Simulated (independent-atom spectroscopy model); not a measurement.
# Ion backscattering of HfHg₃Se₂Cl₆

Material: HfHg₃Se₂Cl₆, density 5.435 g/cm³ (from a DFT-relaxed cell). Calculated for a thin film: kinematic factor at the mean atomic weight, Rutherford cross section in the laboratory frame with L'Ecuyer screening, area = atoms × cross section. Energy loss, isotope splitting and nuclear resonances are left out, resolution is ideal, and atoms about as light as the ion give no peak.

Conditions: 0.3 MeV ¹H ions, scattering angle 160°.

```csv
energy (keV),assignment,relative intensity,kinematic factor,cross section (b/sr)
268.7,Cl,9.5,0.8956,4.39
285.5,Se,12.5,0.9517,17.4
293.5,Hf,27.2,0.9783,75.5
294.2,Hg,100.0,0.9807,92.4
```
